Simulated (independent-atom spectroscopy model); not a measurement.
Calculated: specular X-ray reflectivity by Parratt recursion with Névot-Croce roughness and Henke factors; no beam divergence or background; θ is the grazing angle of incidence, not 2θ. Photon energy 8047.8 eV (λ = 1.5406 Å).

Task: A film of Cr lies on SiO₂ (density 2.2 g/cm³, roughness 0.83 nm). What thickness, density and surface roughness give this curve?

(θ (°), log₁₀ R): (0.100, -0.03), (0.150, -0.04), (0.200, -0.07), (0.250, -0.14), (0.300, -0.24), (0.350, -0.37), (0.400, -0.57), (0.450, -0.83), (0.500, -1.18), (0.550, -1.64), (0.600, -2.26), (0.650, -2.88), (0.700, -2.71), (0.750, -2.49), (0.800, -2.43), (0.850, -2.48), (0.900, -2.61), (0.950, -2.81), (1.000, -3.10), (1.050, -3.49), (1.100, -3.94), (1.150, -4.15), (1.200, -3.99), (1.250, -3.85), (1.300, -3.80), (1.350, -3.84), (1.400, -3.94), (1.450, -4.12), (1.500, -4.35), (1.550, -4.65), (1.600, -4.97), (1.650, -5.19), (1.700, -5.20), (1.750, -5.13), (1.800, -5.10), (1.850, -5.14), (1.900, -5.23), (1.950, -5.37), (2.000, -5.56), (2.050, -5.79)

Result: The curve was made with thickness 8.25 nm, density 7.02 g/cm³ and roughness 0.67 nm. In a fit the fringe spacing fixes the thickness, the fringe contrast, and the critical angle where the film's is the higher one, the density, and the decay at high angle the roughness. Three successive clear minima on this grid, from 0.65° to 1.7°, give λ/(2Δsin θ) ≈ 8.4 nm without a refraction correction.
